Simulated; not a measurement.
ZnHgS₂:
```
ZnHgS2
1.0
    1.97532     1.14045     6.54417
   -1.97532     1.14045     6.54417
    0.00000    -2.28090     6.54417
Zn Hg S
1 1 2
Direct
  0.50089   0.50089   0.50089
  0.99659   0.99659   0.99659
  0.86903   0.86903   0.86903
  0.38351   0.38351   0.38351
```

This is the PBEsol-relaxed structure.

Q: All from PBEsol (plane waves, PAW), unless another level is named. Give the electronic dielectric constant ε∞ (DFPT).

A: 8.88 (xx = yy), 8.69 (zz).

Q: Give the Born charges (a third of the trace).

A: Zn +2.12, Hg +2.59, S -2.49 to -2.22 e.

Space group R3m. The workflow started from a Materials Project entry (that database holds measured and hypothetical structures alike); the Crystallography Open Database copy checked does not list it. Its standing as an ambient phase is unchecked. The PBEsol relaxation kept the symmetry of its start; of distortions, only those at the zone centre were tested. Spin–orbit coupling is left out wherever it is not named.

Potentials: the later of the program's two PAW sets.
